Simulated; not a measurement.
**What DFT gives for RbH**

```
CELL_PARAMETERS angstrom
0.00000 3.04772 3.04772
3.04772 0.00000 3.04772
3.04772 3.04772 0.00000
ATOMIC_POSITIONS crystal
Rb 0.00000 0.00000 0.00000
H 0.50000 0.50000 0.50000
```

Single point with r2SCAN, no spin polarisation. Cutoff 500 eV, PAW datasets, 7×7×7 Γ-centred k mesh, fermi-dirac filling (width 0.1 eV).

(1) What does the stress say?

(2) Metal or insulator? Give the gap.

(3) Are the atoms at rest?

(4) How is the charge shared?

Origin: a database entry at a rescaled volume. Caveats: the mesh misses a band edge that the path finds.

## Answers

(1) The pressure is -0.5 GPa (compression positive), so with the atoms held at these fractions the cell is close to zero pressure.

(2) The gap is 3.34 eV, direct at the points sampled.

(3) The forces vanish by the symmetry of the sites.

(4) Bader charges in e: Rb +0.78, H -0.78. In the mean Rb gives up most and H takes most.

Timing: the run behind this (2 atoms in its input, 3 SCF iterations) needed 6.3 s of wall time on one thread (processor not recorded). The program was a development build.
